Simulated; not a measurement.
AlB2 in space group P6/mmm (No. 191; Al on 1a, B on 2d) at seven volumes, the unnamed program at the LDA level (PAW), shape and atoms relaxed at each. One row is withheld.

| V (Å³/atom) | P (GPa) |
|---|---|
| 7.504 | 21.89 |
| 7.751 | 13.50 |
| 7.999 | 6.38 |
| 8.246 | -0.01 |
| 8.493 | -5.36 |
| 8.741 | ? |
| 8.988 | -13.82 |

Task: Fit the shown pressures and predict the withheld one.

Result: P = (3/2)B₀(x^(7/2) − x^(5/2))[1 + (3/4)(B′ − 4)(x − 1)] with x = (V₀/V)^(2/3). Least squares on the six rows gives V₀ = 8.248 Å³/atom, B₀ = 192 GPa, B′ = 4.01. At V = 8.741, x = 0.9620 and P = -9.92 GPa. The run itself gave -10.01 GPa.

The cell was relaxed with LDA under the symmetry of its start; of distortions, only those at the zone centre were tested.

Potentials: the later of the program's two PAW sets.
